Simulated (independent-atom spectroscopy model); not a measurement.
X-ray reflectivity of BN / Al₂O₃

Model calculation of the specular X-ray reflectivity by Parratt recursion with Névot-Croce roughness and Henke factors; no beam divergence or background; θ is the grazing angle of incidence, not 2θ. Photon energy 6930.3 eV; layers from the top.

```csv
layer,density (g/cm³),thickness (nm),roughness of its top (nm)
BN,1.95,15.2,0.78
Al₂O₃,3.95,substrate,0.73
```

```tsv
θ (°)	log₁₀ R
0.1	0.00
0.15	0.00
0.2	0.00
0.25	-0.01
0.3	-0.05
0.35	-0.69
0.4	-1.12
0.45	-1.54
0.5	-2.19
0.55	-3.44
0.6	-2.90
0.65	-2.55
0.7	-2.55
0.75	-2.76
0.8	-3.20
0.85	-4.15
0.9	-4.33
0.95	-3.64
1	-3.47
1.05	-3.54
1.1	-3.81
1.15	-4.38
1.2	-5.79
1.25	-4.75
1.3	-4.34
1.35	-4.27
1.4	-4.41
1.45	-4.76
1.5	-5.50
1.55	-6.22
1.6	-5.32
1.65	-5.06
1.7	-5.06
1.75	-5.26
1.8	-5.70
1.85	-6.64
1.9	-6.54
1.95	-5.97
2	-5.81
2.05	-5.88
2.1	-6.15
2.15	-6.68
2.2	-7.66
2.25	-7.07
2.3	-6.69
2.35	-6.62
2.4	-6.75
2.45	-7.08
2.5	-7.71
2.55	-8.33
2.6	-7.74
2.65	-7.50
2.7	-7.50
2.75	-7.68
2.8	-8.08
2.85	-8.76
2.9	-8.96
2.95	-8.52
3	-8.38
3.05	-8.44
```

The reflectivity stays below one half from 0.35° on. Away from its ends the grid shows 8 minima deeper than 0.02 in log₁₀ R, and log₁₀ R is -8.4 at 3.05°.
